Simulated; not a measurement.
ZnHgTe2 in space group R3m (No. 160; Zn on 3a, Hg on 3a, Te on 3a, Te on 3a), PBE (plane waves, PAW), all energies at zero smearing, with the estimated change up to a 700 eV cutoff added, with one set of potentials and settings (totals compare only within such a set). Cell of 4 atoms (1 Zn, 1 Hg, 2 Te): -31093.593 eV.

| element | reference phase | E (eV/atom) |
|---|---|---|
| Zn | C2/m, 3 atoms in the cell | -3319.0295 |
| Hg | P6_3/mmc, 2 atoms in the cell | -13813.4607 |
| Te | P3_221, 3 atoms in the cell | -6979.9590 |

Formation energy per atom, worked out: (-31093.593 − 1×(-3319.0295) − 1×(-13813.4607) − 2×(-6979.9590))/4 = -0.296 eV/atom (-29 kJ per mol of atoms), at 0 K, without zero-point energy or fitted corrections.

The workflow started from a Materials Project entry (that database holds measured and hypothetical structures alike); the Crystallography Open Database copy checked does not list it. Its standing as an ambient phase is unchecked. Symmetry was held in the PBE relaxation; its stability against distortions is not shown here. The references are the lowest solids computed at this level, not always the standard phases. Spin–orbit coupling is left out wherever it is not named.

Potentials: the later of the program's two PAW sets.
